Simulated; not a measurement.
LaGaHO$_{2}$:
```cif
data_HGaLaO2
_chemical_formula_sum 'La1 Ga1 O2 H1'
_space_group_name_H-M_alt 'P 1'
_space_group_IT_number 1
_cell_length_a 4.08234
_cell_length_b 4.08234
_cell_length_c 3.51030
_cell_angle_alpha 90.000
_cell_angle_beta 90.000
_cell_angle_gamma 90.000
loop_
_space_group_symop_operation_xyz
  'x, y, z'
loop_
_atom_site_label
_atom_site_type_symbol
_atom_site_fract_x
_atom_site_fract_y
_atom_site_fract_z
_atom_site_occupancy
La1 La 0.50000 0.50000 0.50000 1
Ga1 Ga 0.00000 0.00000 0.00000 1
O1 O 0.50000 0.00000 0.00000 1
O2 O 0.00000 0.50000 0.00000 1
H1 H 0.00000 0.00000 0.50000 1
```

Relaxed with PBEsol.

### Question
Which orbitals make up the states near the Fermi level in DFT-PBEsol with PAW potentials?

### Answer
Within 0.5 eV of the Fermi level: La 5d 43 %, La 4f 19 %, Ga 4s 12 %, Ga 4p 9 %, O 2p 8 %. Projections are on Löwdin-orthogonalised atomic valence shells; empty p or d shells of many metals are not among them.

### Question
Tabulate the density of states.

### Answer
States/eV per cell of 5 atoms, in 0.25 eV bins, energy from the Fermi level.

| E (eV) | total | La 4f | O 2p | La 5d |
|---|---|---|---|---|
| -7.85 | 1.18 | 0.01 | 0.49 | 0.12 |
| -7.60 | 1.64 | 0.01 | 0.86 | 0.13 |
| -7.35 | 2.00 | 0.02 | 1.19 | 0.13 |
| -7.10 | 1.55 | 0.02 | 0.92 | 0.11 |
| -6.85 | 1.63 | 0.02 | 1.01 | 0.12 |
| -6.60 | 2.05 | 0.02 | 1.35 | 0.17 |
| -6.35 | 1.98 | 0.02 | 1.36 | 0.22 |
| -6.10 | 2.68 | 0.02 | 1.93 | 0.40 |
| -5.85 | 3.22 | 0.03 | 2.42 | 0.44 |
| -5.60 | 4.88 | 0.05 | 3.80 | 0.57 |
| -5.35 | 4.93 | 0.07 | 3.99 | 0.47 |
| -5.10 | 4.58 | 0.12 | 3.83 | 0.24 |
| -4.85 | 4.22 | 0.14 | 3.51 | 0.19 |
| -4.60 | 4.08 | 0.13 | 3.35 | 0.16 |
| -4.35 | 3.94 | 0.11 | 3.00 | 0.12 |
| -4.10 | 1.67 | 0.03 | 1.05 | 0.05 |
| -3.85 | 0.73 | 0.01 | 0.39 | 0.02 |
| -3.60 | 0.12 | 0.00 | 0.06 | 0.01 |
| -3.35 | 0.00 | 0.00 | 0.00 | 0.00 |
| -3.10 | 0.00 | 0.00 | 0.00 | 0.00 |
| -2.85 | 0.00 | 0.00 | 0.00 | 0.00 |
| -2.60 | 0.02 | 0.00 | 0.00 | 0.00 |
| -2.35 | 0.04 | 0.00 | 0.00 | 0.00 |
| -2.10 | 0.05 | 0.00 | 0.01 | 0.00 |
| -1.85 | 0.07 | 0.00 | 0.01 | 0.00 |
| -1.60 | 0.10 | 0.00 | 0.02 | 0.00 |
| -1.35 | 0.13 | 0.00 | 0.02 | 0.00 |
| -1.10 | 0.17 | 0.01 | 0.03 | 0.01 |
| -0.85 | 0.22 | 0.01 | 0.03 | 0.02 |
| -0.60 | 0.47 | 0.03 | 0.05 | 0.15 |
| -0.35 | 0.91 | 0.07 | 0.08 | 0.40 |
| -0.10 | 2.08 | 0.30 | 0.17 | 1.03 |
| 0.15 | 1.36 | 0.31 | 0.10 | 0.54 |
| 0.40 | 1.26 | 0.41 | 0.10 | 0.43 |
| 0.65 | 4.18 | 2.33 | 0.18 | 1.03 |
| 0.90 | 14.16 | 11.93 | 0.30 | 1.14 |
| 1.15 | 25.67 | 23.38 | 0.55 | 1.11 |
| 1.40 | 13.56 | 11.63 | 0.38 | 1.05 |
| 1.65 | 4.55 | 2.23 | 0.31 | 1.60 |
| 1.90 | 2.61 | 0.67 | 0.22 | 1.30 |

Space group P4/mmm. The start of the workflow was typed in or built on a structure type; neither database checked (COD, Materials Project) lists it. Whether it is the stable phase at ambient conditions was not checked. The cell was relaxed with PBEsol under the symmetry of its start; whether a distortion lowers the energy is not shown. With an odd number of electrons in the cell and no spin polarisation, the count alone makes it a metal. Spin–orbit coupling is left out wherever it is not named.

Potentials: the earlier of the program's two PAW sets. The files were generated under PBE; for other functionals the program regenerates the frozen cores, and for LDA and PBEsol the local potential too.
